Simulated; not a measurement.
The slice is one period of a {100} plane through atoms; its size isn't given.

Method: r2SCAN (plane waves to 500 eV, PAW, scalar-relativistic). These are valence fields of a PAW run, semicore shells included where kept as valence: close to a nucleus they are smooth pseudo fields.

```
|9998765321100000001123567899|
|9998764321100000001123467899|
|8887654321111111111123456788|
|8776543221111111111122345677|
|6665433222222222222222334566|
|5544332222223333322222233445|
|3333222223333444333322222333|
|2222222233344444443332222222|
|1111122334445555544433221111|
|1111122334455555554433221111|
|0001122344555444555443221100|
|0001123345554434455543321100|
|0001123445544222445544321100|
|0001123445543202345544321100|
|0001123445544222445544321100|
|0001123345554434455543321100|
|0001122344555444555443221100|
|1111122334455555554433221111|
|1111122334445555544433221111|
|2222222233344444443332222222|
|3333222223333444333322222333|
|5544332222223333322222233445|
|6665433222222222222222334566|
|8776543221111111111122345677|
|8887654321111111111123456788|
|9998764321100000001123467899|
|9998765321100000001123567899|
|9998865321100000001123568899|
```
Scale: ten equal steps from -1.33 (start of '0') to 1.32 (end of '9'), in the order '0123456789'. Values: log₁₀ of the valence density in e/Å³. The map has 28 points along u (one character each, u = 0 at the left) and 28 along v (v = 0 in the bottom row). The scale is logarithmic, as a density can span decades between atoms and voids.

```
|xxxx*+-:.           .:-+*xxx|
|xxx**=-:.           .:-=**xx|
|xx**+=:.    ..:..    .:=+**x|
|***+=-:.  .:-===-:.  .:-=+**|
|++==-:.  .:=*###*=:.  .:-==+|
|=--::.  .-+#%%%%%#+-.  .::--|
|:::..  .-*%%@@@@@%%*-.  ..::|
|...   .-*%@@@@@@@@@%*-.   ..|
|     .-*%@@@@@@@@@@@%*-.    |
|    .:+%@@@@%###%@@@@%+:.   |
|    :=#%@@@%+xxx+%@@@%#=:   |
|   .-*%@@@%+xxxxx+%@@@%*-.  |
|   .=#%@@@#xxxxxxx#@@@%#=.  |
|   :=#%@@@#xxxxxxx#@@@%#=:  |
|   .=#%@@@#xxxxxxx#@@@%#=.  |
|   .-*%@@@%+xxxxx+%@@@%*-.  |
|    :=#%@@@%+xxx+%@@@%#=:   |
|    .:+%@@@@%###%@@@@%+:.   |
|     .-*%@@@@@@@@@@@%*-.    |
|...   .-*%@@@@@@@@@%*-.   ..|
|:::..  .-*%%@@@@@%%*-.  ..::|
|=--::.  .-+#%%%%%#+-.  .::--|
|++==-:.  .:=*###*=:.  .:-==+|
|***+=-:.  .:-===-:.  .:-=+**|
|xx**+=:.    ..:..    .:=+**x|
|xxx**=-:.           .:-=**xx|
|xxxx*+-:.           .:-+*xxx|
|xxxx*+=:.           .:=+*xxx|
```
Scale: ten equal steps from 0.04 (start of ' ') to 0.88 (end of '@'), in the order ' .:-=+*#%@'. Values: electron localisation function (ELF). The map has 28 points along u (one character each, u = 0 at the left) and 28 along v (v = 0 in the bottom row). Points within 0.5 Å of a nucleus are blanked (x), as the pseudised field means little there.

Q: Which relaxed crystal do these maps come from?
A) NaI (rock salt)
B) AgBr (rock salt)
C) PbSe (rock salt)

A: B, AgBr (rock salt). Atoms on the slice: Br at (0.50, 0.50); Ag at (0.00, 0.00)

All were relaxed with their symmetry unable to fall. Spin-orbit coupling is left out.
